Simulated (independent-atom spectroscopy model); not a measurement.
BaPdF₄: microprobe k-ratios

Material: BaPdF₄, density 5.068 g/cm³ (from a DFT-relaxed cell). Simulated microprobe data: single-scattering Monte Carlo (8000 tracks, Dirac elastic cross sections, Joy-Luo stopping), k-ratios against notional pure-element standards, absorption on the way out, no fluorescence or Coster-Kronig feeding. H to Be give no line. Absorption of lines under 1 keV comes from tables that are poor there, so their k-ratios are uncertain by tens of per cent; lines near an edge of the matrix are ill-defined too.

Beam 15 keV at normal incidence, take-off angle 52.5°.

```
 line  mass share (%)  k-ratio  k / mass fraction  escaping fraction  mean depth (nm)
Ba Lα            43.0    0.367               0.85               0.92              290
Pd Lα            33.3    0.307               0.92               0.87              330
 F Kα            23.8    0.133               0.56               0.36              380
```

Run: 0.71 s of CPU time on 1 thread of Intel(R) Xeon(R) Processor @ 2.60GHz (shared host), peak memory 0.87 GiB. The time includes the standards where they had not yet been cached.
